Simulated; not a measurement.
# Energy landscape near a Cs3Hg structure

Theory: DFT PBEsol, scalar-relativistic, plane waves, PAW.

Cutoff 420 eV; k points 6×6×6 on the computed 4-atom cell (Γ-centred); Gaussian smearing, width 0.10 eV; no spin polarisation.

Reference cell:

```xyz
4
Lattice="6.7835 0.0000 0.0000 0.0000 6.7835 0.0000 0.0000 0.0000 6.7835" Properties=species:S:1:pos:R:3 pbc="T T T"
Cs    0.0000    3.3918    3.3918
Cs    3.3918    0.0000    3.3918
Cs    3.3918    3.3918    0.0000
Hg    0.0000    0.0000    0.0000
```

Each variant moves atoms of this cell by the vectors given, if any (Å), and then applies a symmetric strain (tensor components, Cartesian axes). The reference cell isn't relaxed at this level. Energies are per atom at zero smearing, counted from the lowest variant. Pressure is positive in compression.

1. no strain; moves: Cs3 (0.045, 0.000, 0.000)
2. strain (xx yy zz yz xz xy, %) -5.35 -5.35 3.65 -2.15 -2.15 -1.91; moves: Cs1 (0.046, -0.148, 0.005); Cs2 (0.148, -0.046, -0.005); Cs3 (-0.065, 0.065, 0.000); Hg4 (-0.129, 0.129, 0.000)
3. strain (xx yy zz yz xz xy, %) 2.75 2.75 2.75 -4.00 -4.00 -4.00; moves: Cs1 (0.083, -0.005, 0.002); Cs2 (0.002, 0.083, -0.005); Cs3 (-0.005, 0.002, 0.083); Hg4 (-0.080, -0.080, -0.080)
4. strain (xx yy zz yz xz xy, %) 0.08 0.08 0.08 0.00 0.00 0.00
5. strain (xx yy zz yz xz xy, %) -1.01 -1.01 -1.01 -2.00 2.00 2.00
6. strain (xx yy zz yz xz xy, %) -0.84 -2.34 -0.84 0.00 0.00 0.00; moves: Cs1 (0.000, 0.042, 0.000); Cs3 (0.000, -0.042, 0.000)

Question: Order the variants by energy, lowest first.

Answer: 6 (0.0 meV/atom), 5 (2.9 meV/atom), 2 (3.0 meV/atom), 1 (5.2 meV/atom), 4 (5.5 meV/atom), 3 (26.9 meV/atom). Neighbours within 1 meV/atom are level.

Question: Order them by pressure, highest first.

Answer: 2 (-0.16 GPa), 6 (-0.25 GPa), 5 (-0.25 GPa), 1 (-0.31 GPa), 4 (-0.31 GPa), 3 (-0.37 GPa).

Spin–orbit coupling is left out, which can shift energies with elements as heavy as these.

Run times: 6 timed runs behind this (PBEsol single point; inputs of 4 atoms) needed 13 to 67 s of wall time each (median 35 s), on one thread (processor not recorded). The program was a development build.
